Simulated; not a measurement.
A starting guess for Bi₂Te₃:

```yaml
crystal:
  lattice:
    - [5.06707, 0.00000, 0.00000]
    - [-2.53353, 4.38821, 0.00000]
    - [0.00000, 0.00000, 7.89526]
  atoms:
    - { symbol: Bi, position: [0.33333, 0.66667, 0.24670] }
    - { symbol: Bi, position: [0.66667, 0.33333, 0.75330] }
    - { symbol: Te, position: [0.00000, 0.00000, 0.00000] }
    - { symbol: Te, position: [0.33333, 0.66667, 0.64700] }
    - { symbol: Te, position: [0.66667, 0.33333, 0.35300] }
```

Problem. What pressure and largest force component does DFT-r²SCAN with PAW potentials find here?

Solution. 1.8 GPa and 0.59 eV/Å.

Problem. Cell and atoms are relaxed under the start's symmetry. What changes?

Solution. The volume grows by 5.5 % and the energy changes by -270 meV/atom; space group P-3m1. Structure at the end of this first relaxation, on a coarse k-mesh:
```yaml
crystal:
  lattice:
    - [4.40599, 0.00000, 0.00000]
    - [-2.20300, 3.81570, 0.00000]
    - [0.00000, 0.00000, 11.01333]
  atoms:
    - { symbol: Bi, position: [0.33333, 0.66667, 0.18666] }
    - { symbol: Bi, position: [0.66667, 0.33333, 0.81334] }
    - { symbol: Te, position: [0.00000, 0.00000, 0.00000] }
    - { symbol: Te, position: [0.33333, 0.66667, 0.65775] }
    - { symbol: Te, position: [0.66667, 0.33333, 0.34225] }
```

A made-up cell: these elements were put on the sites of a structure type; neither database checked (COD, Materials Project) lists it. It is not the phase usual at ambient conditions (space group No. 166). The r²SCAN relaxation kept the symmetry of its start; its stability against distortions is not shown here. The relaxed cell is made of Te–Bi–Te–Bi–Te layers with a gap between them. No dispersion correction was used, so the gap, and with it the c axis and the volume, is likely too large. Spin–orbit coupling is left out wherever it is not named.

Potentials: the later of the program's two PAW sets.
